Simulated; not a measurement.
ScPt3 (Cu3Au type, Pm-3m) at seven volumes, plane-wave PAW PBE, scaled uniformly. One row is withheld.

| V (Å³/atom) | P (GPa) |
|---|---|
| 14.612 | 24.00 |
| 15.094 | ? |
| 15.576 | 6.59 |
| 16.057 | 0.00 |
| 16.539 | -5.48 |
| 17.021 | -10.01 |
| 17.502 | -13.78 |

Question: Fit the shown pressures and predict the withheld one.

Answer: P = (3/2)B₀(x^(7/2) − x^(5/2))[1 + (3/4)(B′ − 4)(x − 1)] with x = (V₀/V)^(2/3). Least squares on the six rows gives V₀ = 16.058 Å³/atom, B₀ = 200 GPa, B′ = 5.14. At V = 15.094, x = 1.0421 and P = 14.52 GPa. The run itself gave 14.51 GPa.

The workflow started from an entry of the Crystallography Open Database (COD). Whether it is the stable phase at ambient conditions was not checked. The PBE relaxation kept the symmetry of its start; whether a distortion lowers the energy is not shown. No spin polarisation was allowed. Scalar-relativistic: spin–orbit coupling is off unless named, which matters more the heavier the elements.

Potentials: the later of the program's two PAW sets.
